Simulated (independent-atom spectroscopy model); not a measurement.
## KH₃F₄: calculated X-ray and electron spectroscopy data

Density 2.067 g/cm³ (from a cell in the Crystallography Open Database); formula mass 118 g/mol; mass fractions K 33.1 %, H 2.6 %, F 64.3 %.

**Core-loss edges.** Simulated for a thin specimen: atoms × partial cross section (first Born approximation, Dirac-Hartree-Slater continuum), single scattering, no white lines or giant resonances. Listed are K, p, d and f edges from 35 to 3200 eV; where a pair is split by more than 0.35 of the window only the lower edge is given, and overlap of windows is ignored.

Conditions: 300 keV beam, collection semi-angle 50 mrad, window 200 eV.

| edge (eV) | assignment | relative intensity | cross section (b) |
| --- | --- | --- | --- |
| 295 | K L2,3 | 100.0 | 29400 |
| 685 | F K | 25.4 | 1870 |

**Photon attenuation.** Calculated by the mixture rule from the Elam, Ravel and Sieber tables (narrow beam).

| hν (keV) | μ/ρ (cm²/g) | half-value layer (mm) | photo (%) | coherent (%) | incoherent (%) |
| --- | --- | --- | --- | --- | --- |
| 1.96 | 845.9 | 0.00396 | 99.8 | 0.2 | 0.0 |
| 7.38 | 73.78 | 0.0455 | 99.0 | 0.9 | 0.1 |
| 15 | 9.896 | 0.339 | 95.8 | 2.9 | 1.4 |
| 20 | 4.357 | 0.770 | 92.3 | 4.3 | 3.3 |
| 30 | 1.427 | 2.35 | 82.2 | 7.1 | 10.7 |
| 40 | 0.7008 | 4.79 | 68.9 | 9.0 | 22.1 |
| 43.2 | 0.5904 | 5.68 | 64.3 | 9.4 | 26.2 |
| 59.54 | 0.3237 | 10.4 | 43.0 | 9.9 | 47.1 |
| 200 | 0.1255 | 26.7 | 2.4 | 2.7 | 94.9 |
| 511 | 0.08533 | 39.3 | 0.2 | 0.6 | 99.2 |

**Photoelectron survey.** Peak areas are calculated for a homogeneous solid (computed cross sections, dipole angular factors, TPP-2M paths, tabulated binding energies of the elements, no chemical shifts). The TPP-2M gap parameter is set to 0, which shortens the paths if the solid is an insulator. At this photon energy non-dipole terms are ignored and TPP-2M is extrapolated. Listed are full shells bound by more than 14 eV, with kinetic energy above 150 eV and area above 1 % of the strongest (a doublet is listed only if both partners pass the cuts on binding and kinetic energy, and then whole if its stronger partner passes 1 %); Auger lines and the 2s levels of N, O and F are left out, and shallow levels are bands in real solids.

Conditions: photon energy 2984.3 eV, 45° between source and analyser.

```csv
binding energy (eV),assignment,relative intensity
18.3,K 3p,2.4
34.8,K 3s,2.9
294.6,K 2p3/2,15.1
297.3,K 2p1/2,7.8
378.6,K 2s,21.9
685.4,F 1s,100.0
```

**Electron mean free paths.** Calculated: TPP-2M for λ, Dirac partial waves of free atoms for elastic scattering, and the effective attenuation length L = λ(1 − 0.738 ω), ω being the single-scattering albedo. The TPP-2M gap parameter is set to 0, which shortens the paths if the solid is an insulator. Both formulas are extrapolated above 2 keV.

TPP-2M valence count per formula unit: 32; free-electron plasmon energy 21.6 eV.

| energy (eV) | inelastic λ (nm) | elastic (nm) | transport (nm) | albedo | attenuation length (nm) |
| --- | --- | --- | --- | --- | --- |
| 100 | 0.596 | 0.538 | 0.976 | 0.379 | 0.429 |
| 300 | 1.04 | 1.07 | 3.44 | 0.232 | 0.864 |
| 488 | 1.45 | 1.45 | 6.67 | 0.179 | 1.26 |
| 500 | 1.48 | 1.47 | 6.89 | 0.177 | 1.29 |
| 1000 | 2.49 | 2.33 | 19.1 | 0.115 | 2.28 |
| 7270 | 12.7 | 11.3 | 502 | 0.025 | 12.4 |
| 8000 | 13.8 | 12.2 | 592 | 0.023 | 13.5 |
| 10000 | 16.7 | 14.8 | 871 | 0.019 | 16.4 |
